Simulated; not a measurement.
YOF (R-3m) was relaxed and computed twice (plane waves, PAW), once with HSE06 and once with LDA.

|  | run 1 | run 2 |
|---|---|---|
| cell | a = 3.7912 Å, b = 3.7912 Å, c = 18.9320 Å, α = 90.00°, β = 90.00°, γ = 120.00° | a = 3.7376 Å, b = 3.7376 Å, c = 18.5733 Å, α = 90.00°, β = 90.00°, γ = 120.00° |
| gap (eV) | 6.65 | 4.96 |
| B₀ by P(V) fit (GPa) | 136 | 158 |

Question: Which run used which functional?

Answer: Run 1 is HSE06, run 2 is LDA.

Standing as an ambient phase not checked: YOF, R-3m (Y on 6c, O on 6c, F on 6c). All cells were relaxed under the symmetry of their starts (and spin orders); stability against distortions was not tested throughout. Rows with no word on spin ran without spin polarisation. Spin–orbit coupling is left out wherever it is not named.

Potentials: the later of the program's two PAW sets.

The program is a plane-wave DFT code.
